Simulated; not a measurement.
## WC-type AcS

Level of theory: DFT, r²SCAN, scalar-relativistic, no spin polarisation; plane waves to 600 eV with PAW datasets, 10×10×8 k-mesh, Gaussian smearing of 0.05 eV; PAW files: the program's generated set soft_2.

```
Ac S
1.0
     4.09729    0.00000    0.00000
    -2.04865    3.54836    0.00000
     0.00000    0.00000    4.00695
Ac S
1 1
Direct
  0.00000 0.00000 0.00000
  0.66667 0.33333 0.50000
```

The cell came from substitution into a structure type; whether the compound takes it is for experiment to say.

Cell and atoms are those of this level's equilibrium.

The cell has space group P-6m2 (read at 0.01 Å). In it the stress is 0.00, 0.00, -0.01, 0.00, 0.00, 0.00 GPa and the largest force component 0.000 eV/Å. Each change below starts from this cell, without further relaxation. Stress is in GPa, positive in compression, in the order xx, yy, zz, yz, xz, xy; energies are counted from the cell above and are free energies with the smearing's entropy, which match forces and stress in a metal.

Problem. What happens when atom 1 (Ac) is moved by 0.20 Å along z?

Solution. The energy changes by 106.1 meV per cell, and the force on it along the shift is -1.057 eV/Å (−F/u = 5.28 eV/Å²). Stress: 1.17, 1.17, 0.64, 0.00, 0.00, 0.00.
```
atom  Fx (eV/Å)     Fy      Fz
 Ac1      0.000  0.000  -1.057
  S2      0.000  0.000   1.057
```
In a harmonic crystal the energy would rise by −½F·u = ½ × 5.28 × 0.20² eV = 105.7 meV, which matches.

Problem. What stress follows from an engineering strain of 2 % in yy, atoms carried along?

Solution. -0.67, -1.96, -0.91, 0.00, 0.00, 0.00 GPa; the energy changes by 7.2 meV per cell.
```
atom  Fx (eV/Å)      Fy     Fz
 Ac1      0.000  -0.048  0.000
  S2      0.000   0.048  0.000
```
The change of the stress over the strain gives a clamped-atom stiffness of about 98 GPa for this component, a secant value that lies under the elastic constant in tension and over it in compression, by several per cent for each per cent of strain.
In a harmonic crystal the energy would rise by V(½Cε² − σ₀ε), with σ₀ the stress of the unstrained cell, = 7.1 meV, which matches.

Problem. All atoms and the cell are disturbed at random:
```
CELL_PARAMETERS angstrom
4.09714 -0.02460 0.03308
-2.06987 3.52847 -0.02516
0.03235 -0.00974 4.00680
ATOMIC_POSITIONS crystal
Ac 0.01435 0.01828 0.00904
S 0.65231 0.31506 0.49096
```
Give the energy change, the stress and the forces.

Solution. 46.3 meV per cell; stress 1.82, 0.29, 0.98, 0.36, -0.53, 0.74 GPa.
| atom | Fx (eV/Å) | Fy | Fz |
| --- | --- | --- | --- |
| Ac1 | -0.197 | -0.378 | -0.395 |
| S2 | 0.197 | 0.378 | 0.395 |

Scalar-relativistic only: spin–orbit splittings of the heavy atoms' levels are missing. The cell is a metal with an odd number of electrons, and spin polarisation wasn't tried.

Cost: 4 timed runs behind this (r2SCAN single point; inputs of 2 atoms) needed 19 to 69 s of wall time each, on 2 threads (processor not recorded). The program was a development build.
